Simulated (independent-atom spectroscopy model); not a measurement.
## Simulated characterisation of Ba₂MnReO₆

Density 7.137 g/cm³ (from a DFT-relaxed cell); formula mass 612 g/mol; mass fractions Ba 44.9 %, Mn 9.0 %, Re 30.4 %, O 15.7 %.

**Electron-excited X-ray lines.** Simulated for a thin foil from relativistic binary-encounter-Bethe cross sections with tabulated yields, Coster-Kronig feeding and branching; no absorption or detector response. Only a fixed set of main lines is modelled (Kα, Kβ; from Sc Lℓ, Lη, Lα, Lβ1-4,6,15, Lγ1-3; from Gd Mα and Mβ, which are rough), and Siegbahn partners within 80 eV are merged at their weighted mean. Lines under 0.5 % are left out.

Conditions: 80 keV beam, spectrum up to 40 keV.

```tsv
energy (keV)	assignment	relative intensity
0.525	O Kα1,2	100.0
0.556	Mn Lℓ	2.8
0.568	Mn Lη	0.81
0.637	Mn Lα1,2	20.9
0.648	Mn Lβ1	6.5
0.720	Mn Lβ3,4	1.3
1.837	Re Mα1,2	50.1
1.901	Re Mβ	15.5
3.954	Ba Lℓ	2.0
4.331	Ba Lη	0.63
4.465	Ba Lα1,2	51.7
4.827	Ba Lβ1	22.8
4.897	Ba Lβ3,4	8.9
5.157	Ba Lβ2,15	8.2
5.531	Ba Lγ1	3.7
5.804	Ba Lγ2,3	2.0
5.895	Mn Kα1,2	28.1
6.490	Mn Kβ1,3	3.8
7.604	Re Lℓ	0.77
8.646	Re Lα1,2	16.3
9.845	Re Lβ4	0.98
10.010	Re Lβ1	6.8
10.159	Re Lβ3	1.2
10.274	Re Lβ2,15	2.9
11.685	Re Lγ1	1.3
12.050	Re Lγ2,3	0.56
31.817	Ba Kα2	1.9
32.194	Ba Kα1	3.5
36.353	Ba Kβ1,3	1.0
```

**Photoelectron survey.** Peak areas are calculated for a homogeneous solid (computed cross sections, dipole angular factors, TPP-2M paths, tabulated binding energies of the elements, no chemical shifts). The TPP-2M gap parameter is set to 0, which shortens the paths if the solid is an insulator. Listed are full shells bound by more than 14 eV, with kinetic energy above 150 eV and area above 1 % of the strongest (a doublet is listed only if both partners pass the cuts on binding and kinetic energy, and then whole if its stronger partner passes 1 %); Auger lines and the 2s levels of N, O and F are left out, and shallow levels are bands in real solids.

Conditions: photon energy 1486.7 eV, 60° between source and analyser.

```
binding energy (eV)  assignment  relative intensity
               14.8    Ba 5p3/2                 2.8
               17.0    Ba 5p1/2                 1.4
               30.3       Ba 5s                 1.5
               34.6    Re 5p3/2                 3.0
               40.5    Re 4f7/2                20.5
               42.9    Re 4f5/2                16.1
               45.6    Re 5p1/2                 1.3
               47.2       Mn 3p                 4.8
               82.3       Mn 3s                 2.3
               83.0       Re 5s                 1.4
               89.9    Ba 4d5/2                22.9
               92.6    Ba 4d3/2                15.9
              178.6    Ba 4p3/2                17.5
              192.0    Ba 4p1/2                 8.5
              253.5       Ba 4s                 7.1
              260.5    Re 4d5/2                30.1
              273.9    Re 4d3/2                20.5
              446.8    Re 4p3/2                14.3
              518.7    Re 4p1/2                 5.4
              532.0        O 1s                45.2
              625.4       Re 4s                 4.5
              638.7    Mn 2p3/2                20.4
              649.9    Mn 2p1/2                10.5
              769.1       Mn 2s                 9.0
              780.5    Ba 3d5/2               100.0
              795.7    Ba 3d3/2                68.0
             1063.0    Ba 3p3/2                33.6
             1137.0    Ba 3p1/2                13.6
             1293.0       Ba 3s                 7.2
```

**X-ray optical constants.** Computed refractive index n = 1 − δ + iβ (Henke tables, independent atoms, no near-edge structure). The attenuation length counts photoabsorption alone, and no critical angle is given where β exceeds 0.3 δ.

```
hν (eV)          δ          β  attenuation length (μm)  critical angle (°)
    257  8.164e-03  2.897e-03                    0.133                   –
    601  1.676e-03  8.777e-04                    0.187                   –
  676.8  1.397e-03  7.745e-04                    0.188                   –
   1740  3.387e-04  9.005e-05                    0.630                1.49
   3190  1.154e-04  2.099e-05                     1.47               0.871
 4510.8  5.741e-05  6.197e-06                     3.53               0.614
   4900  4.787e-05  4.600e-06                     4.38               0.561
 5414.7  3.836e-05  5.575e-06                     3.27               0.502
 8047.8  1.893e-05  2.032e-06                     6.03               0.352
```

The total electron density is 1.83 per Å³.

**Electron mean free paths.** Computed with TPP-2M (inelastic) and free-atom Dirac partial waves (elastic, transport); the effective attenuation length for overlayers is L = λ(1 − 0.738 ω) with albedo ω = λ/(λ + λ_tr). The TPP-2M gap parameter is set to 0, which shortens the paths if the solid is an insulator. Both formulas are extrapolated above 2 keV.

TPP-2M valence count per formula unit: 54; free-electron plasmon energy 22.9 eV.

| energy (eV) | inelastic λ (nm) | elastic (nm) | transport (nm) | albedo | attenuation length (nm) |
| --- | --- | --- | --- | --- | --- |
| 100 | 0.481 | 0.253 | 0.782 | 0.381 | 0.346 |
| 300 | 0.783 | 0.454 | 1.76 | 0.308 | 0.605 |
| 477 | 1.06 | 0.584 | 2.60 | 0.289 | 0.831 |
| 700 | 1.38 | 0.722 | 3.73 | 0.270 | 1.11 |
| 1000 | 1.80 | 0.885 | 5.47 | 0.247 | 1.47 |
| 1200 | 2.06 | 0.985 | 6.79 | 0.233 | 1.71 |
| 3110 | 4.37 | 1.76 | 22.8 | 0.161 | 3.85 |
| 5000 | 6.45 | 2.38 | 44.4 | 0.127 | 5.85 |
